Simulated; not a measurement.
A: hypothetical PbTe (zinc blende), a = 7.206 Å, b = 7.206 Å, c = 7.206 Å, α = 90.00°, β = 90.00°, γ = 90.00°
B: Ni (fcc, Cu type), a = b = c = 3.4628 Å, α = β = γ = 90.00°
C: CeO2 (fluorite), a = 5.398 Å, b = 5.398 Å, c = 5.398 Å, α = 90.00°, β = 90.00°, γ = 90.00°
D: hypothetical Ag2S (anti-fluorite), a = 6.0899 Å, b = 6.0899 Å, c = 6.0899 Å, α = 90.00°, β = 90.00°, γ = 90.00°

Scan: energy against volume (even scaling of the relaxed cell, symmetry kept). All come from one method, each on a k mesh of its own. Ag2S was placed on the fluorite prototype; in this space group it isn't among the measured cells at hand, so it is a hypothetical phase, unless it forms under other conditions; the measured ambient cells at hand have space group No. 14. All were relaxed with their symmetry unable to fall. At this level the bands of Ag2S touch or barely overlap. CeO2 is run without spin polarisation. PbTe was placed on the zincblende prototype; in this space group it isn't among the measured cells at hand, so it is a hypothetical phase, unless it forms under other conditions; the measured ambient cells at hand have space group No. 225. Relaxed Ni ends ferromagnetic. Spin-orbit coupling is left out. The magnetic order is the one the run started from; other orders were not tried. (This holds for the magnetic or f-shell members.) The f-shell state is unchecked: a lower one may exist. (This holds for the magnetic or f-shell members.)

Question: Rank these by bulk modulus (fitted) (lowest first), as PBEsol (plane waves to 420 eV, PAW, scalar-relativistic) gives it.

Answer: A (27.3 GPa), D (82.1 GPa), C (192 GPa), B (229 GPa)

(Under strain, the slope of the energy per volume gives the stress and its curvature an elastic modulus.)
